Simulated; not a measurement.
SiB$_{2}$W$_{2}$:
```cif
data_B2SiW2
_chemical_formula_sum 'W2 Si1 B2'
_space_group_name_H-M_alt 'P 1'
_space_group_IT_number 1
_cell_length_a 3.12474
_cell_length_b 3.12474
_cell_length_c 6.59732
_cell_angle_alpha 90.000
_cell_angle_beta 90.000
_cell_angle_gamma 120.000
loop_
_space_group_symop_operation_xyz
  'x, y, z'
loop_
_atom_site_label
_atom_site_type_symbol
_atom_site_fract_x
_atom_site_fract_y
_atom_site_fract_z
_atom_site_occupancy
W1 W 0.33333 0.66667 0.72736 1
W2 W 0.33333 0.66667 0.27264 1
Si1 Si 0.00000 0.00000 0.00000 1
B1 B 0.00000 0.00000 0.50000 1
B2 B 0.66667 0.33333 0.50000 1
```

This is the r²SCAN-relaxed structure.

**Question.** All from r²SCAN in a plane-wave PAW code, unless another level is named. Estimate the electronic character.

**Answer.** metallic (no gap).

**Question.** And the density of states at the Fermi level?

**Answer.** 0.34 states/eV per atom (mean over ±0.08 eV).

**Question.** What about the formation energy from the elements (no fitted shifts)?

**Answer.** -0.16 eV/atom.

**Question.** Give the gap with spin–orbit coupling.

**Answer.** none (metallic).

Space group P-6m2. The start of the workflow was typed in or built on a structure type; neither database checked (COD, Materials Project) lists it. Its standing as an ambient phase is unchecked. The cell was relaxed with r²SCAN under the symmetry of its start; whether a distortion lowers the energy is not shown. The run is not spin-polarised. The references are the lowest solids computed at this level, not always the standard phases. Scalar-relativistic: spin–orbit coupling is off unless named, which matters more the heavier the elements.

Potentials: the earlier of the program's two PAW sets. The files were generated under PBE; for other functionals the program regenerates the frozen cores, and for LDA and PBEsol the local potential too.
